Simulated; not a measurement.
## AsPdS squeezed and stretched

A database entry relaxed whole under r2SCAN (P2_13):

```xyz
12
Lattice="5.9935 0.0000 0.0000 0.0000 5.9935 0.0000 0.0000 0.0000 5.9935" Properties=species:S:1:pos:R:3 pbc="T T T"
As    3.6657    3.6657    3.6657
As    5.3245    2.3278    0.6689
As    0.6689    5.3245    2.3278
As    2.3278    0.6689    5.3245
Pd    5.9992    5.9992    5.9992
Pd    2.9910   -0.0057    3.0025
Pd    3.0025    2.9910   -0.0057
Pd   -0.0057    3.0025    2.9910
S     2.3597    2.3597    2.3597
S     0.6371    3.6338    5.3564
S     5.3564    0.6371    3.6338
S     3.6338    5.3564    0.6371
```

The cell was scaled uniformly, its shape held, and the atoms relaxed at each volume with plane-wave PAW DFT (r2SCAN, 500 eV, 6×6×6 Γ-centred mesh, fermi-dirac occupations of width 0.100 eV; no spin, no spin-orbit coupling). One row is withheld.

```
volume (Å³/atom)  energy over the lowest (meV/atom)  pressure (GPa)
          16.865                               24.9            7.96
          17.224                               10.6            4.98
          17.583                                  ?               ?
          17.941                                0.0            0.01
          18.300                                2.4           -2.04
          18.659                                9.0           -3.84
          19.018                               19.5           -5.41
```

Task: Fit the pressures of the other rows to the third-order Birch-Murnaghan form.

Result: With f = [(V₀/V)^(2/3) − 1]/2 and P = 3B₀f(1 + 2f)^(5/2)[1 + 3(B₀′ − 4)f/2], least squares gives V₀ = 17.94 Å³ an atom, B₀ = 109 GPa and B₀′ = 5.4; the rows miss the fit by less than 0.01 GPa. The slope of the energies differs from these pressures by less than 0.05 GPa.

Task: What does the withheld row hold?

Result: The fit gives 2.33 GPa at 17.583 Å³; the run gave 2.34 GPa and 2.5 meV an atom.

Caveats: the shape of the cell was held; 0 K, fixed nuclei; the symmetry was kept, and this need not be the phase that is stable at 0 K; one mesh for all volumes; pressure is positive in compression.

Cost: 8 timed runs behind this (inputs of 12 atoms) took 58 s to 3.2 min of wall time each (median 90 s), on 4 threads of Intel Xeon Platinum 8259CL (Skylake/Cascade Lake) or Intel Xeon Platinum 8488C (Sapphire Rapids). Launch command: `dft run input.yaml --threads 4 --pin off --max-ram 10240MiB --backend cpu --events-out ev --progress --plain --runs-dir out`. The hosts were shared, so the times are rough. The program was a development build.
